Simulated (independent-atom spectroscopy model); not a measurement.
## Electron backscattering and penetration of Na₆Ge₂Se₇

Material: Na₆Ge₂Se₇, density 3.512 g/cm³ (from a DFT-relaxed cell). Monte Carlo simulation with 6000 electron tracks, free-atom Dirac elastic cross sections and the Joy-Luo stopping power; no straggling, secondaries or channelling.

Beam tilt 0° from the normal.

```
beam (keV)  backscatter coefficient  mean exit energy / beam energy  depth holding 99 % of tracks (nm)  median deposition depth (nm)  radius holding 90 % of exits (nm)
        15                     0.29                            0.69                               1700                           530                                920
        20                     0.29                            0.69                               2700                           860                               1500
        50                     0.30                            0.68                              13000                          4000                               7300
```

Run: 2.7 s of CPU time on 1 thread of Intel(R) Xeon(R) Processor @ 2.60GHz (shared host), peak memory 0.87 GiB.
